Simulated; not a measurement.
# ThPt

```xyz
4
Lattice="1.9628 -5.6532 0.0000 1.9628 5.6532 0.0000 0.0000 0.0000 4.4490" Properties=species:S:1:pos:R:3 pbc="T T T"
Th    1.9628   -4.1165    1.1123
Th    1.9628    4.1165    3.3368
Pt    1.9628   -1.0870    1.1123
Pt    1.9628    1.0870    3.3368
```

Atom numbers follow the list: Th1, Th2, Pt3, Pt4.

Structure from Materials Project entry mp-12754 (possibly hypothetical), not relaxed further.

Spin–orbit coupling is left out, though it moves levels of the heavy atoms by tenths of an eV or more.

All numbers are computed: DFT, PBEsol, all-electron LAPW, scalar-relativistic; DFT, PBEsol, PAW with the program's default frozen-core files, scalar-relativistic.

For LAPW: a Γ-centred 11×11×9 k mesh, Fermi–Dirac smearing of 0.05 eV, basis error target 1 meV/atom, no spin polarisation. PAW takes a cutoff of 420 eV at this cell (files made with PBE, cores remade for this functional). The runs share mesh, smearing and spin set-up. Values come from LAPW unless marked.

```
Pressure at this cell : -3.98 GPa
Volume per atom       : 24.68 Å³
```

Predict this quantity. Bader charges (from the PAW run).

Th1 +1.68, Pt3 -1.68 e.

Give the computed value. Band gap.

none: bands cross the Fermi level, a metal.

Density of states at the Fermi level (0.2 eV bin): what does the calculation give?

2.52 states/eV per cell.

Löwdin charges (with 0.22 e of the cell spilling out of the atomic basis, so their sizes and signs hang on that basis): what does the calculation give?

Th1 -0.15, Pt3 0.27 e.

Predict this quantity. Stress xx, yy, zz (compression positive).

-3.62, -4.42, -3.91 GPa.

Give the computed value. Largest force.

0.028 eV/Å on Pt3.

Of two timed runs behind this (inputs of 4 atoms), the shorter needed 84 s of wall time and the longer 8.9 min, on one thread (processor not recorded). The program was a development build.
